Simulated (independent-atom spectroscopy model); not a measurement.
## X-ray reflectivity of La₂O₃ / LiF / GaN / ZnSe / SiO₂

Calculated: specular X-ray reflectivity by Parratt recursion with Névot-Croce roughness and Henke factors; no beam divergence or background; θ is the grazing angle of incidence, not 2θ. Photon energy 6930.3 eV; layers from the top.

```
layer  density (g/cm³)  thickness (nm)  roughness of its top (nm)
La₂O₃             5.97            5.44                        0.5
  LiF             2.31            4.77                       0.31
  GaN             5.67            11.4                       0.53
 ZnSe             5.12            20.7                       0.34
 SiO₂              2.2       substrate                       0.53
```

```
θ (°)  log₁₀ R
 0.08    -0.04
 0.11    -0.05
 0.14    -0.07
 0.17    -0.09
  0.2    -0.11
 0.23    -0.13
 0.26    -0.17
 0.29    -0.22
 0.32    -0.31
 0.35    -0.59
 0.38    -1.60
 0.41    -1.32
 0.44    -0.69
 0.47    -0.81
  0.5    -1.06
 0.53    -0.95
 0.56    -1.08
 0.59    -1.42
 0.62    -1.39
 0.65    -1.35
 0.68    -1.62
 0.71    -2.02
 0.74    -2.03
 0.77    -2.16
  0.8    -2.87
 0.83    -3.54
 0.86    -2.82
 0.89    -3.12
 0.92    -3.81
 0.95    -2.98
 0.98    -2.92
 1.01    -3.46
 1.04    -3.43
 1.07    -2.96
  1.1    -3.01
 1.13    -3.58
 1.16    -4.03
 1.19    -3.60
 1.22    -3.96
 1.25    -4.51
```

The reflectivity stays below one half from 0.32° on. Away from its ends the grid shows 7 minima deeper than 0.02 in log₁₀ R, and log₁₀ R is -4.5 at 1.25°.
